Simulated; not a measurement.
**MgZn3O3 and its competing phases**

Method: DFT PBE, scalar-relativistic, plane waves, PAW. Settings: cutoff 420 eV, Γ-centred meshes spaced at most about 0.3 Å⁻¹, and about 0.25 Å⁻¹ or finer for metals (2π included), Gaussian smearing. No spin polarisation.

Formation energies are uncorrected and refer to the elements' standard structures at the same level (O₂ as a molecule).

These are static total energies at zero pressure.

The competitors are the elements and 14 reference phases of this chemical system (from databases or known types, among them Mg2Zn, Mg2Zn11, Mg3Zn, Mg3ZnO4, Mg5Zn, MgO, MgO2, MgZn), relaxed at the same level; some compounds that the Crystallography Open Database lists (Mg21Zn25, Mg4Zn7) aren't among them, so the margin is a lower bound.

The candidate was reached from: 4-connected net, two elements alternating, guests in its cages.

```cif
data_structure
_symmetry_space_group_name_H-M 'P 1'
_symmetry_Int_Tables_number 1
_cell_length_a 3.0405
_cell_length_b 4.1271
_cell_length_c 6.6868
_cell_angle_alpha 90.000
_cell_angle_beta 90.000
_cell_angle_gamma 90.000
_cell_volume 83.91
loop_
_atom_site_label
_atom_site_type_symbol
_atom_site_fract_x
_atom_site_fract_y
_atom_site_fract_z
_atom_site_occupancy
Mg1 Mg 0.50000 0.00000 0.00000 1
Zn1 Zn 0.50000 0.50000 0.29440 1
Zn2 Zn 0.50000 0.50000 0.70559 1
Zn3 Zn 0.00000 0.00000 0.50000 1
O1 O 0.50000 0.00000 0.28748 1
O2 O 0.00000 0.50000 0.00000 1
O3 O 0.50000 0.00000 0.71252 1
```

Problem. Where does it stand against these competitors?

Solution. Not stable. Its formation energy is -1.076 eV/atom. The lowest competing mixture at this composition is this:

```tsv
phase	space group	source	share of atoms	ΔE_f (eV/atom)
Zn	-	element	0.1429	-0.0039
MgO	Fm-3m (No. 225)	Materials Project	0.2857	-2.685
ZnO	P6_3mc (No. 186)	Materials Project	0.5714	-1.424
```

The lowest database cell of Zn (-0.0039) lies slightly below the reference, hence the non-zero entry.

The mixture lies at -1.581 eV/atom, and the candidate lies at least 0.50 eV/atom above it (0.51 eV/atom from unrounded values). The candidate matches no cell in the subsets of the Crystallography Open Database and the Materials Project at hand. A phase this far over the hull is unlikely to be made.
